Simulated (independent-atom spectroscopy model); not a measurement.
**NaFeF₃: electron backscattering and penetration**

Material: NaFeF₃, density 3.777 g/cm³ (from a cell in the Crystallography Open Database). Simulated by single-scattering Monte Carlo in a thick homogeneous target (6000 tracks per energy, so values carry statistical noise): Dirac partial-wave elastic cross sections of free atoms and continuous slowing down by the Joy-Luo formula, without straggling or secondary electrons. Tracks are followed down to 3 % of the beam energy or 100 eV, whichever is larger.

Input settings:

```yaml
task: "sem"
elements: ["Na", "Fe", "F"]
counts: [1, 1, 3]
density: 3.777   # g/cm^3
beam_energy: [3, 20, 50]   # keV
tilt: 60   # deg
```

Beam tilt 60° from the normal.

```
beam (keV)  backscatter coefficient  mean exit energy / beam energy  depth holding 99 % of tracks (nm)  median deposition depth (nm)  radius holding 90 % of exits (nm)
         3                     0.39                            0.69                                 87                            22                                 64
        20                     0.41                            0.72                               2100                           570                               1500
        50                     0.40                            0.73                              10000                          2800                               7500
```

Run: 1.3 s of CPU time on 1 thread of Intel(R) Xeon(R) Processor @ 2.60GHz (shared host), peak memory 0.87 GiB.
